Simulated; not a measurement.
BeCl2:
```
CELL_PARAMETERS angstrom
     -3.05461     5.57825     2.62579
      3.05461    -5.57825     2.62579
      3.05461     5.57825    -2.62579
ATOMIC_POSITIONS crystal
  Be 0.25000 0.25000 0.00000
  Be 0.75000 0.75000 0.00000
  Cl 0.59861 0.32001 0.91862
  Cl 0.40139 0.67999 0.08138
  Cl 0.90139 0.82001 0.72140
  Cl 0.09861 0.17999 0.27860
```

Relaxed with PBE. Special points in fractions of this cell's reciprocal vectors: Γ (0.000, 0.000, 0.000); X (0.500, -0.500, 0.500); F0 (0.325, -0.325, 0.675); Σ0 (-0.325, 0.325, 0.325); Λ0 (0.305, 0.305, -0.305); G0 (0.695, -0.305, 0.305); R (0.000, 0.500, 0.000); W (0.250, 0.250, 0.250); S (0.500, 0.000, 0.000); T (0.000, 0.000, 0.500).

Question: List the band energies nearest the valence-band maximum at these points for PBE in a plane-wave PAW code.

Answer: In eV from the valence-band maximum; about four levels below and three above (degenerate sets whole), none deeper than 8.9 eV; points with the same levels are listed once.

```csv
k,below,above
Γ,-0.69 -0.52 -0.50 -0.08,6.23 7.04 7.91
X,-0.96 -0.76 -0.62 -0.05,7.17 7.34 7.76
F0,-0.80 -0.76 -0.71 -0.01,7.24 7.63 8.32
Λ0,-0.86 -0.49 -0.32 -0.30,7.12 7.87 8.14
R,-0.53 -0.53 -0.30 -0.30,7.73 7.73 8.20 8.20
W,-0.54 -0.54 -0.30 -0.30,7.84 7.84 7.97 7.97
S,-0.68 -0.68 -0.26 -0.26,7.46 7.46 8.64 8.64
T,-0.93 -0.75 -0.61 0.00,7.51 7.54 7.82
```

Space group Ibam. The first step of the workflow began from a Materials Project structure, measured or hypothetical; the Crystallography Open Database files this formula in space group No. 72, but the cells were not matched. Whether it is the stable phase at ambient conditions was not checked. Symmetry was held in the PBE relaxation; whether a distortion lowers the energy is not shown. The volume lies over 15 % above that of the usual cell of this phase: another minimum, or an error of the functional. A crystal of weakly bound chains computed without a dispersion correction: the cell and the soft elastic constants depend strongly on that.

Potentials: the later of the program's two PAW sets.
